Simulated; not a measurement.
SrGa2H2:
```xyz
5
Lattice="4.3766 0.0000 0.0000 -2.1883 3.7903 0.0000 0.0000 0.0000 4.7224" Properties=species:S:1:pos:R:3 pbc="T T T"
Sr     0.0000     0.0000     0.0000
Ga     0.0000     2.5268     2.1892
Ga     2.1883     1.2634     2.5333
H      0.0000     2.5268     0.5149
H      2.1883     1.2634     4.2076
```

Relaxed with r²SCAN. Special points in fractions of this cell's reciprocal vectors: Γ (0.000, 0.000, 0.000); M (0.500, 0.000, 0.000); K (0.333, 0.333, 0.000); A (0.000, 0.000, 0.500); L (0.500, 0.000, 0.500); H (0.333, 0.333, 0.500).

Q: List the band energies nearest the Fermi level at these points for r²SCAN (plane waves, PAW).

A: In eV from the Fermi level; about four levels below and three above (degenerate sets whole), none deeper than 8.9 eV; points with the same levels are listed once.

| k | below | above |
|---|---|---|
| Γ | -5.26 -3.89 -0.61 -0.61 | 0.24 3.66 3.66 |
| M | -3.56 -2.53 -1.44 -0.07 | 1.97 2.72 3.42 |
| K | -7.94 -7.94 -3.69 -2.79 -2.79 | 1.17 1.17 3.48 |
| A | -7.77 -2.74 | 0.32 0.32 0.74 |
| L | -6.95 -4.69 -4.56 -1.84 | 1.67 3.72 4.92 |
| H | -7.64 -7.64 -4.54 -4.54 -2.81 | 2.54 4.44 4.44 |

Space group P-3m1. The workflow started from a Materials Project entry (that database holds measured and hypothetical structures alike); the Crystallography Open Database files this formula in space group No. 164, but the cells were not matched. Whether it is the stable phase at ambient conditions was not checked. The r²SCAN relaxation kept the symmetry of its start; its stability against distortions is not shown here. The Fermi level of a semimetal is unsure by some 0.05 eV on such meshes. Scalar-relativistic: spin–orbit coupling is off unless named, which matters more the heavier the elements.

Potentials: the later of the program's two PAW sets.
